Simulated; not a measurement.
Consider the following.

Sb₂Os:
```xyz
6
Lattice="6.0145 0.0000 0.0000 0.0000 6.7639 0.0000 0.0000 0.0000 3.2541" Properties=species:S:1:pos:R:3 pbc="T T T"
Os     0.0000     0.0000     0.0000
Os     3.0072     3.3820     1.6271
Sb     1.0923     2.4209     0.0000
Sb     4.9222     4.3430     0.0000
Sb     4.0995     0.9610     1.6271
Sb     1.9149     5.8029     1.6271
```

This is the PBE-relaxed structure. Tensor components refer to the Cartesian frame of this cell.

### Question
All from DFT-PBE with PAW potentials, unless another level is named. Give the smallest direct gap on the standard path.

### Answer
0.89 eV.

### Question
Next, the formation energy from the elements (no fitted shifts)?

### Answer
0.010 eV/atom.

### Question
Next, the valence-band maximum?

### Answer
at R (k = 0.500, 0.500, 0.500).

### Question
Predict the weight of the conduction-edge state by species (Voronoi cells).

### Answer
Os 67 %, Sb 33 %.

### Question
Predict the conduction-band minimum.

### Answer
on the Γ–Z line, 51 % of the way from Γ (k = 0.000, 0.000, 0.255) (2 equivalent valleys).

Space group Pnnm. The workflow started from an entry of the Crystallography Open Database (COD, 298 K). Whether it is the stable phase at ambient conditions was not checked. The PBE relaxation kept the symmetry of its start; its stability against distortions is not shown here. No spin polarisation was allowed. The references are the lowest solids computed at this level, not always the standard phases. Scalar-relativistic: spin–orbit coupling is off unless named, which matters more the heavier the elements.

Potentials: the later of the program's two PAW sets.
